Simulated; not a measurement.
Input file for the program:

Input:
```yaml
crystal:
  lattice:
    - [0.0, 3.0381233635, 3.0381233635]
    - [3.0381233635, 0.0, 3.0381233635]
    - [3.0381233635, 3.0381233635, 0.0]
  atoms:
    - { symbol: Lu, position: [0.0, 0.0, 0.0] }
    - { symbol: Sb, position: [0.5, 0.5, 0.5] }
kpoints:
  mp_grid: { grid: [12, 12, 12] }
hamiltonian:
  xc: r2scan
  pseudopotentials: { kind: paw }
scf:
  occupations: { method: gaussian, width: 0.05 }
relax:
  f_tol: 0.01
  max_steps: 60
  cell: { stress_tol: 0.008 }
output: { eigenvalues: true }
```

Output (shortened):

```
Pseudopotential: Lu, paw, valence charge 25
Pseudopotential: Sb, paw, valence charge 15
Functional definition: r2SCAN
Crystal: 2 atoms, lattice volume = 56.085 Å³
Basis set: ecut = 500 eV, 1411 PW (Γ), exchange–correlation on 128×128×128 points (64 copies of the dense FFT grid, shifted against one another)
Bands: 24, of which v1, the nominal top of the filled ones, is band 20 counted from 1 (19 counted from 0)
Symmetry: 48 space group operations
Space group: Fm-3m (ITA 225), of the structure as read, at distance tolerance 3.8e-5 Å
k-points: 72 of 1728
SCF iter   1: F=—  HF=-21245.266261 eV  |F-HF|=—  |Δ(HF+E_count)|=         —  Δρ=7.11e-3  dr2=1.87e-2  dr2_τ=1.32e-2  ethr=1.77e-3  ⟨swp⟩=5.8  Hψ=7517  notcnv=0
preconditioner: auto → none
SCF iter   2: F=—  HF=-21245.277374 eV  |F-HF|=—  |Δ(HF+E_count)|=   1.11e-2  Δρ=5.50e-3  dr2=1.13e-2  dr2_τ=2.52e-3  ethr=4.67e-5  ⟨swp⟩=3.0  Hψ=4279  notcnv=0  defer=1
SCF iter   3: F=—  HF=-21245.269349 eV  |F-HF|=—  |Δ(HF+E_count)|=   8.02e-3  Δρ=2.30e-3  dr2=1.12e-3  dr2_τ=1.69e-4  ethr=2.83e-5  ⟨swp⟩=2.4  Hψ=3710  notcnv=0  defer=1
SCF iter   4: F=—  HF=-21245.269793 eV  |F-HF|=—  |Δ(HF+E_count)|=   4.44e-4  Δρ=8.41e-4  dr2=1.40e-4  dr2_τ=1.14e-5  ethr=2.79e-6  ⟨swp⟩=2.0  Hψ=3398  notcnv=0  defer=1
SCF iter   5: F=—  HF=-21245.269862 eV  |F-HF|=—  |Δ(HF+E_count)|=   6.82e-5  Δρ=8.43e-5  dr2=1.84e-6  dr2_τ=1.32e-7  ethr=3.50e-7  ⟨swp⟩=2.0  Hψ=2520  notcnv=0  defer=1
SCF iter   6: F=—  HF=-21245.269864 eV  |F-HF|=—  |Δ(HF+E_count)|=   2.22e-6  Δρ=1.43e-5  dr2=5.68e-8  dr2_τ=1.69e-8  ethr=2.50e-10  ⟨swp⟩=4.7  Hψ=9699  notcnv=0
SCF iter   7: F=-21245.269864 eV  HF=-21245.269864 eV  |F-HF|=3.54e-9  |Δ(HF+E_count)|=   2.37e-8  Δρ=2.69e-6  dr2=1.04e-9  dr2_τ=3.21e-10  ethr=1.42e-10  ⟨swp⟩=5.6  Hψ=7894  notcnv=0
SCF 1 converged in 7 iterations: F = -21245.269864 eV  dr2 = 1.04e-9
relax step   1: F+E_penalty+E_count = -21245.26986377 eV  Δ(F+E_penalty+E_count) = +0.000e0 eV  max|allowed force component| = 0.0 eV/Å  Δτ_max = 0.0000 Å  P = -0.088 GPa  Ω = 56.085 Å³  (7 SCF iters, dr2 threshold 1.00e-7 eV, accepted)
Crystal: 2 atoms, lattice volume = 55.946 Å³
iter 1 solved again at ethr=4.76e-8 eV; its pass at ethr=3.10e-3 eV (dr2=1.91e-5 eV) is discarded
SCF iter   1: F=—  HF=-21245.269750 eV  |F-HF|=—  |Δ(HF+E_count)|=         —  Δρ=1.43e-4  dr2=2.63e-5  dr2_τ=1.13e-4  ethr=4.76e-8  ⟨swp⟩=2.0  Hψ=9457  notcnv=0
preconditioner: auto → none
SCF iter   2: F=—  HF=-21245.269893 eV  |F-HF|=—  |Δ(HF+E_count)|=   1.43e-4  Δρ=6.98e-5  dr2=2.53e-6  dr2_τ=3.32e-7  ethr=4.76e-8  ⟨swp⟩=2.1  Hψ=3177  notcnv=0
SCF iter   3: F=—  HF=-21245.269893 eV  |F-HF|=—  |Δ(HF+E_count)|=   4.42e-7  Δρ=2.80e-5  dr2=3.40e-7  dr2_τ=3.23e-8  ethr=6.31e-9  ⟨swp⟩=2.0  Hψ=3117  notcnv=0
SCF iter   4: F=—  HF=-21245.269893 eV  |F-HF|=—  |Δ(HF+E_count)|=   7.25e-8  Δρ=1.90e-5  dr2=1.12e-7  dr2_τ=1.16e-8  ethr=8.51e-10  ⟨swp⟩=2.0  Hψ=3123  notcnv=0
SCF iter   5: F=-21245.269893 eV  HF=-21245.269893 eV  |F-HF|=3.63e-9  |Δ(HF+E_count)|=   6.34e-8  Δρ=7.08e-6  dr2=1.86e-8  dr2_τ=9.83e-10  ethr=4.87e-11  ⟨swp⟩=4.0  Hψ=7982  notcnv=0
SCF 2 converged in 5 iterations: F = -21245.269893 eV  dr2 = 1.86e-8
relax step   2: F+E_penalty+E_count = -21245.26989275 eV  Δ(F+E_penalty+E_count) = -2.898e-5 eV  max|allowed force component| = 0.0 eV/Å  Δτ_max = 0.0000 Å  P = +0.079 GPa  Ω = 55.946 Å³  energy of the carried Pulay correction = +2.472e-5 eV  (5 SCF iters, …
Crystal: 2 atoms, lattice volume = 56.011 Å³
iter 1 solved again at ethr=1.09e-8 eV; its pass at ethr=3.10e-3 eV (dr2=4.37e-6 eV) is discarded
SCF iter   1: F=—  HF=-21245.269866 eV  |F-HF|=—  |Δ(HF+E_count)|=         —  Δρ=6.69e-5  dr2=6.06e-6  dr2_τ=2.53e-5  ethr=1.09e-8  ⟨swp⟩=2.0  Hψ=9456  notcnv=0
preconditioner: auto → none
SCF iter   2: F=—  HF=-21245.269897 eV  |F-HF|=—  |Δ(HF+E_count)|=   3.13e-5  Δρ=3.09e-5  dr2=5.36e-7  dr2_τ=7.13e-8  ethr=1.09e-8  ⟨swp⟩=2.1  Hψ=3177  notcnv=0
SCF iter   3: F=—  HF=-21245.269897 eV  |F-HF|=—  |Δ(HF+E_count)|=   1.31e-7  Δρ=1.14e-5  dr2=6.02e-8  dr2_τ=6.55e-9  ethr=1.34e-9  ⟨swp⟩=2.0  Hψ=3165  notcnv=0
SCF iter   4: F=—  HF=-21245.269897 eV  |F-HF|=—  |Δ(HF+E_count)|=   4.73e-9  Δρ=7.99e-6  dr2=2.04e-8  dr2_τ=1.73e-9  ethr=3.89e-11  ⟨swp⟩=6.0  Hψ=8656  notcnv=0
SCF iter   5: F=-21245.269897 eV  HF=-21245.269897 eV  |F-HF|=4.07e-10  |Δ(HF+E_count)|=   1.17e-8  Δρ=3.05e-6  dr2=3.67e-9  dr2_τ=1.64e-10  ethr=3.89e-11  ⟨swp⟩=4.4  Hψ=6324  notcnv=0
SCF 3 converged in 5 iterations: F = -21245.269897 eV  dr2 = 3.67e-9
relax step   3: F+E_penalty+E_count = -21245.26989713 eV  Δ(F+E_penalty+E_count) = -4.378e-6 eV  max|allowed force component| = 0.0 eV/Å  Δτ_max = 0.0000 Å  P =  0.000 GPa  Ω = 56.011 Å³  energy of the carried Pulay correction = +1.305e-5 eV  (5 SCF iters, …
Crystal: 2 atoms, lattice volume = 56.011 Å³
iter 1 solved again at ethr=9.15e-8 eV; its pass at ethr=3.10e-3 eV (dr2=3.66e-5 eV) is discarded
SCF iter   1: F=—  HF=-21245.269887 eV  |F-HF|=—  |Δ(HF+E_count)|=         —  Δρ=3.27e-6  dr2=4.69e-9  dr2_τ=9.47e-10  ethr=9.15e-8  ⟨swp⟩=3.6  Hψ=12771  notcnv=0
preconditioner: auto → none
SCF iter   2: F=—  HF=-21245.269888 eV  |F-HF|=—  |Δ(HF+E_count)|=   1.23e-6  Δρ=2.03e-6  dr2=9.18e-10  dr2_τ=1.05e-10  ethr=1.17e-11  ⟨swp⟩=3.4  Hψ=4773  notcnv=0
SCF iter   3: F=—  HF=-21245.269888 eV  |F-HF|=—  |Δ(HF+E_count)|=  4.07e-10  Δρ=9.61e-7  dr2=2.70e-10  dr2_τ=1.49e-11  ethr=2.30e-12  ⟨swp⟩=2.0  Hψ=3165  notcnv=0
SCF iter   4: F=—  HF=-21245.269888 eV  |F-HF|=—  |Δ(HF+E_count)|=  1.42e-10  Δρ=4.12e-7  dr2=8.20e-11  dr2_τ=7.64e-12  ethr=6.75e-13 (applied; sched 1.00e-12)  ⟨swp⟩=2.0  Hψ=3165  notcnv=0
SCF iter   5: F=—  HF=-21245.269888 eV  |F-HF|=—  |Δ(HF+E_count)|=  1.82e-11  Δρ=8.70e-8  dr2=1.69e-12  dr2_τ=9.39e-13  ethr=2.05e-13 (applied; sched 1.00e-12)  ⟨swp⟩=2.0  Hψ=2631  notcnv=0
SCF iter   6: F=-21245.269888 eV  HF=-21245.269888 eV  |F-HF|=0.00e0  |Δ(HF+E_count)|=  7.28e-12  Δρ=2.03e-8  dr2=7.14e-14  dr2_τ=2.80e-14  ethr=1.00e-12  ⟨swp⟩=5.7  Hψ=7884  notcnv=0
SCF 4 converged in 6 iterations: F = -21245.269888 eV  dr2 = 7.14e-14
relax step   4: F+E_penalty+E_count = -21245.26988834 eV  Δ(F+E_penalty+E_count) = +8.795e-6 eV  max|allowed force component| = 0.0 eV/Å  Δτ_max = 0.0000 Å  P =  0.000 GPa  Ω = 56.011 Å³  stress off target by 4.28e-4 GPa  SCF on the basis re-selected at this …
basis re-selected at this cell: Δ(F+E_penalty+E_count) = +8.795e-6 eV, ΔP =  0.000 GPa vs the last step
the relaxation is at rest under the 48 symmetry operations that the run kept from its start: a minimum is not shown …
SCF converged after 6 iterations
Free energy (F): -21245.269888 eV
Harris-Foulkes:  -21245.269888 eV  (|F-HF|=0.00e0)
Internal energy: -21245.269483 eV  (E = F + TS)
E sigma→0 (E₀):  -21245.269686 eV
Entropy (-TS):   -0.000405 eV (-0.202 meV/atom)
Fermi energy:    12.496960 eV
--- Per-component energies (eV) ---
  E_band       = -190.248818
  E_kinetic    = 626.384539
  E_local      = -8546.150636  (includes V_loc(G=0)·N_el)
  E_nonlocal   = 934.085690
  E_hartree    = 3657.461237
  E_xc         = -342.726109
  E_vxc        = -395.739445  (∫ρ·V_xc dr)
  E_paw        = -11986.875524  (= ΣΔE_a)
  E_vpaw       = -146.416640  (= ΣTr[D̂ρ^β])
  E_aug_tail   = 0.000013  (compensation charges beyond the density's cutoff)
  E_vtau       = 22.665172  (kinetic-family band-sum trace: ∫τ·v_τ [+ j·A + Jᵃ·Aᵃ] dr)
  E_ewald      = -5588.632253
  E_core_change = 1.183560  (= ΣΔE_core)
  E_smearing   = -0.000405  (= −TS)
  E_closure    = 0.000000  (closes the sum)
  Σ components = -21245.269888   (vs F -21245.269888, Δ=0.00e0)
  [band-id]    e_kinetic+e_local+e_nonlocal+2·e_hartree+e_vxc+e_vpaw+e_augmentation_tail+e_vtau = -190.248834   (vs E_band -190.248818, Δ=-1.66e-5)
--- Forces (eV/Å), atoms counted from 1 ---
  atom   1  Lu     0.00000000     0.00000000     0.00000000
  atom   2  Sb     0.00000000     0.00000000     0.00000000
  max |Σ_I F_I| component: 0.0 eV/Å
--- Stress (GPa, compression-positive) ---
       -0.000428       0.000000       0.000000
        0.000000      -0.000428       0.000000
        0.000000       0.000000      -0.000428
  P = ⅓ Tr σ = -0.0004 GPa (-0.004 kbar)
--- Band table (eV; the first three rows and the last of 72) ---
  k-point 0: bands = ["-45.9766", "-16.4547", "-16.4547", "-16.4137", "-16.4137", "-16.4137", "-15.9823", "-15.9823", "-15.9823", "1.4914", "6.8636", "6.8636", "6.8636", "6.8863", "6.9117", "6.9117", "6.9117", "13.0997", "13.0997", "13.0997", "13.7918", …
  k-point 1: bands = ["-45.9765", "-16.4635", "-16.4635", "-16.4146", "-16.4136", "-16.4136", "-15.9855", "-15.9730", "-15.9730", "1.5756", "6.8630", "6.8659", "6.8659", "6.8871", "6.9105", "6.9105", "6.9118", "12.2287", "12.5702", "12.5702", "13.9542", …
  k-point 2: bands = ["-45.9763", "-16.4863", "-16.4863", "-16.4170", "-16.4130", "-16.4130", "-15.9940", "-15.9493", "-15.9493", "1.8208", "6.8617", "6.8725", "6.8725", "6.8892", "6.9072", "6.9072", "6.9119", "10.9238", "11.8347", "11.8347", "14.2315", …
  k-point 71: bands = ["-45.9750", "-16.5315", "-16.4535", "-16.4150", "-16.4150", "-16.4054", "-16.0143", "-16.0143", "-15.9196", "3.3068", "6.8812", "6.8889", "6.8889", "6.8990", "6.8990", "6.9033", "6.9174", "9.4355", "9.4355", "9.5495", "14.9770", …
--- Relaxed structure (3 steps of the walk, 3 accepted, 1 SCFs on fresh bases) ---
  F+E_penalty+E_count = -21245.26988834 eV   max|allowed force component| = 0.0 eV/Å   (the final SCF, on the basis selected at the relaxed cell)
  cell:  # Å, volume = 56.0115 Å³
    - [0.0, 3.036796505029359, 3.036796505029359]
    - [3.036796505029359, 0.0, 3.036796505029359]
    - [3.036796505029359, 3.036796505029359, 0.0]
  atoms:
    - { symbol: Lu, position: [0.0, 0.0, 0.0] }
    - { symbol: Sb, position: [0.49999999999999994, 0.49999999999999994, 0.49999999999999994] }
```

Cost: around 50 core-seconds (rough) on shared cores.

The workflow started from a Materials Project entry (that database holds measured and hypothetical structures alike); the Crystallography Open Database copy checked does not list it. Its standing as an ambient phase is unchecked. The cell was relaxed with r²SCAN under the symmetry of its start; whether a distortion lowers the energy is not shown. Spin–orbit coupling is left out wherever it is not named.

Potentials: the later of the program's two PAW sets.

The program is a plane-wave DFT code.
